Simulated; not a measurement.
The relaxed structure here is a generated cell of Ti3Al: the first start was made by placing the elements on the sites of a structure type, and the end was not matched to a known phase here, so it may be hypothetical. Known forms of Ti3Al include space group No. 194.

The end point of a relaxation of Ti$_{3}$Al. Space group P2₁/m (No. 11). These are r2SCAN (plane waves to 500 eV, PAW, scalar-relativistic) values and carry that method's errors.

```xyz
8
Lattice="7.0160 0.0000 0.0000 0.0000 3.0046 0.0000 -3.1240 0.0000 6.3938" Properties=species:S:1:pos:R:3 pbc="T T T"
Ti     1.0196     2.2534     0.5051
Ti     0.7470     0.7511     2.8828
Ti     5.5078     2.2534     1.8583
Ti     2.8724     0.7511     5.8888
Ti     3.1450     2.2534     3.5110
Ti    -1.6158     0.7511     4.5355
Al     0.6221     2.2534     5.2615
Al     3.2699     0.7511     1.1323
```

* **Volume per atom**: 16.85 Å³
* **Band gap**: zero (metallic)
* **Density of states at the Fermi level**: about 0.82 states/eV/atom (0.05 eV Fermi–Dirac broadening, 8×15×8 k-mesh)
* **Shortest distances**: Ti–Ti 2.73 Å; Al–Al 2.76 Å; Al–Ti 2.78 Å
* **k-mesh**: 8×15×8

The calculation was run without spin polarisation, so magnetic order was not tested.

It was reached from a disturbed copy of a P6₃22 (No. 182) cell, against which it lies -0.40 eV/atom.
